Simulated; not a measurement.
# A sublattice moved along a line in ZrS

These are results of an electronic-structure code, DFT PBE, scalar-relativistic, plane waves, PAW, not measurements. Cutoff 300 eV, Γ-centred 8×8×8 k-points, Gaussian smearing of 0.15 eV. The mesh is coarse. The cutoff lies under the one recommended for these potentials. No spin polarisation. Energies are free energies at this smearing, counted from the undisturbed cell; pressure is positive in compression.

The undisturbed cell (as given, not relaxed at this level; it stands at -1.5 GPa, and it needn't be the usual structure):

```
Zr S
1.0
     0.00000    2.62500    2.62500
     2.62500    0.00000    2.62500
     2.62500    2.62500    0.00000
Zr S
1 1
Direct
  0.00000 0.00000 0.00000
  0.50000 0.50000 0.50000
```

Every Zr atom is moved by x along the Cartesian unit vector (0.000, 0.000, -1.000); the cell and all other atoms stay fixed. The cell is metallic on the mesh throughout.

```tsv
x (Å)	ΔE (meV/cell)	force along x on the moved atoms (eV/Å)	pressure (GPa)
-0.5000	1146.7	6.82	16.0
-0.2500	186.0	1.73	2.4
0.0000	0.0	0.00	-1.5
0.0625	9.6	-0.31	-1.3
0.1250	40.3	-0.69	-0.6
0.1875	96.6	-1.14	0.7
0.3125	314.1	-2.43	4.7
0.3750	501.0	-3.63	7.5
0.4375	773.8	-5.14	11.3
```

By symmetry 0.5000 repeats -0.5000, -0.3750 repeats 0.3750, 0.2500 repeats -0.2500, -0.1250 repeats 0.1250 in energy, with the opposite slope along the path.

Cost: 9 runs of about 0.32 core-minutes in all, on Arm Neoverse V2 (shared hosts).